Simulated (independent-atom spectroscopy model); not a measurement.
## Sr₄Ti₃O₁₀: photoelectron survey

Material: Sr₄Ti₃O₁₀, density 5.041 g/cm³ (from a DFT-relaxed cell). Simulated without chemical shifts from Dirac-Slater cross sections, dipole angular factors and TPP-2M paths; analyser transmission is flat. The TPP-2M gap parameter is set to 0, which shortens the paths if the solid is an insulator. At this photon energy non-dipole terms are ignored and TPP-2M is extrapolated. Listed are full shells bound by more than 14 eV, with kinetic energy above 150 eV and area above 1 % of the strongest (a doublet is listed only if both partners pass the cuts on binding and kinetic energy, and then whole if its stronger partner passes 1 %); Auger lines and the 2s levels of N, O and F are left out, and shallow levels are bands in real solids.

Conditions: photon energy 2984.3 eV, 60° between source and analyser.

Peaks as binding energy (eV) (assignment, relative intensity): 20.1 (Sr 4p3/2, 3.2), 21.6 (Sr 4p1/2, 1.7), 32.6 (Ti 3p, 2.4), 38.9 (Sr 4s, 2.5), 58.7 (Ti 3s, 2.6), 134.2 (Sr 3d5/2, 8.2), 136.0 (Sr 3d3/2, 5.7), 270.0 (Sr 3p3/2, 25.6), 280.3 (Sr 3p1/2, 13.6), 358.7 (Sr 3s, 15.4), 453.8 (Ti 2p3/2, 12.5), 460.2 (Ti 2p1/2, 6.5), 532.0 (O 1s, 27.9), 560.9 (Ti 2s, 16.0), 1940.0 (Sr 2p3/2, 100.0), 2007.0 (Sr 2p1/2, 50.5), 2216.0 (Sr 2s, 30.7).

Q: How do the shares of the listed intensity compare with the atomic fractions?

A: Sr: 79.1 % of the intensity, 23.5 % of the atoms; Ti: 12.3 % of the intensity, 17.6 % of the atoms; O: 8.6 % of the intensity, 58.8 % of the atoms. Subshell cross sections and mean free paths differ from peak to peak.
